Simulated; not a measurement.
According to DFT-r²SCAN with PAW potentials, Zr₃O in the trigonal phase (R-3c; Zr on 18e, O on 6b) relaxes to a = 5.657 Å, c = 15.580 Å. Zr has 2 nearest neighbours from 2.27 Å (bent); O has 6 nearest neighbours from 2.27 Å (octahedral). Against the elements it lies at -1.52 eV/atom, with no fitted shifts.

Electronic character: metallic (no gap).

The first step of the workflow began from a Materials Project structure, measured or hypothetical; the Crystallography Open Database files this formula in space group No. 167, but the cells were not matched. Its standing as an ambient phase is unchecked. The cell was relaxed with r²SCAN under the symmetry of its start; its stability against distortions is not shown here. The run is not spin-polarised. The references are the lowest solids computed at this level, not always the standard phases (solids in place of the gases). Scalar-relativistic: spin–orbit coupling is off unless named, which matters more the heavier the elements.

Potentials: the earlier of the program's two PAW sets. The files were generated under PBE; for other functionals the program regenerates the frozen cores, and for LDA and PBEsol the local potential too.
